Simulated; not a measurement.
YBrO in space group P4/nmm (No. 129; Y on 2c, Br on 2c, O on 2a) at seven volumes, plane-wave PAW r²SCAN+D4, shape and atoms relaxed at each. One row is withheld.

```
V (Å³/atom)  P (GPa)  gap on the k-mesh (eV)
-----------  -------  ----------------------
18.637          3.21                    4.91
19.252          1.89                    4.90
19.866          0.83                    4.94
20.481         -0.01                    5.01
21.095             ?                       ?
21.710         -0.86                    5.20
22.324         -0.97                    5.28
```

Q: Fit the shown pressures and predict the withheld one.

A: P = (3/2)B₀(x^(7/2) − x^(5/2))[1 + (3/4)(B′ − 4)(x − 1)] with x = (V₀/V)^(2/3). Least squares on the six rows gives V₀ = 20.525 Å³/atom, B₀ = 20.3 GPa, B′ = 11.31. At V = 21.095, x = 0.9819 and P = -0.47 GPa. The run itself gave -0.55 GPa.

Q: Do the same for the gap.

A: A parabola in y = ln(V/V₀) gives E_g = 5.01 + (2.3)y + (12)y² eV; at y = 0.0274 that is 5.08 eV. The run gave 5.10 eV.

The first step of the workflow began from a Materials Project structure, measured or hypothetical; the Crystallography Open Database copy checked does not list it. Whether it is the stable phase at ambient conditions was not checked. The r²SCAN+D4 relaxation kept the symmetry of its start; whether a distortion lowers the energy is not shown. No spin polarisation was allowed. Spin–orbit coupling is left out wherever it is not named.

Potentials: the later of the program's two PAW sets.
